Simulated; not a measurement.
HfO$_{2}$ (P4_2/nmc), relaxed and computed with several functionals (plane waves, PAW).

| functional | a (Å) | c (Å) | V (Å³/atom) | gap (eV) | ΔH_f (eV/atom) | B₀ by P(V) fit (GPa) | electron conductivity mass (mₑ) |
|---|---|---|---|---|---|---|---|
| PBE | 3.605 | 5.265 | 11.40 | 4.67 | -3.39 | 165 | 0.93 |
| LDA | 3.537 | 5.103 | 10.64 | 4.49 | -3.63 | 214 | 0.82 |
| r²SCAN | 3.577 | 5.204 | 11.10 | 5.27 | -3.72 | 191 | 0.93 |

Not the usual ambient phase: HfO2, P4_2/nmc (Hf on 2a, O on 4d). All cells were relaxed under the symmetry of their starts (and spin orders); stability against distortions was not tested throughout. Named crystals with no word on spin ran without spin polarisation. Scalar-relativistic: spin–orbit coupling is off unless named, which matters more the heavier the elements.

Potentials: the earlier of the program's two PAW sets. The files were generated under PBE; for other functionals the program regenerates the frozen cores, and for LDA and PBEsol the local potential too.

The program is a plane-wave DFT code.

Formation energies count from the lowest solids of the elements computed at the same level, not from gases.
